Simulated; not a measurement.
# GaCu3 and its competing phases

These are results of DFT PBE, scalar-relativistic, plane waves, PAW, not measurements. All cells share a 420 eV cutoff and Γ-centred k meshes spaced at most about 0.3 Å⁻¹ (about 0.25 or finer for metals, 2π included). No spin polarisation.

The zero of energy is the elements' standard structures at the same level; no fitted shifts are applied.

All energies are static (0 K, no zero-point motion).

The competitors are the elements and 6 reference phases of this chemical system (from databases or known types: Ga2Cu, Ga3Cu, Ga4Cu9, GaCu2, GaCu3, GaCu4), relaxed at the same level; other known phases may be missing.

The candidate was reached from: random cell.

```
Ga Cu
1.0
     5.03455    0.00000    0.00000
    -2.51728    4.36005    0.00000
     0.00000    0.00000    2.58915
Ga Cu
1 3
Cartesian
  0.0000 0.0000 0.0000
  1.2586 2.1800 0.0000
  2.5173 0.0000 0.0000
  -1.2586 2.1800 0.0000
```

**Question.** Is it stable, and against what?

**Answer.** Not the lowest form: another structure of the same formula lies lower. Its formation energy is 0.179 eV/atom. The lowest competing phase at this composition is this:

```
phase         space group             source  share of atoms  ΔE_f (eV/atom)
GaCu3  P6_3/mmc (No. 194)  Materials Project          1.0000          -0.096
```

The candidate lies 0.28 eV/atom above this phase. The candidate matches no cell in the subsets of the Crystallography Open Database and the Materials Project at hand. A phase this far over the hull is unlikely to be made.
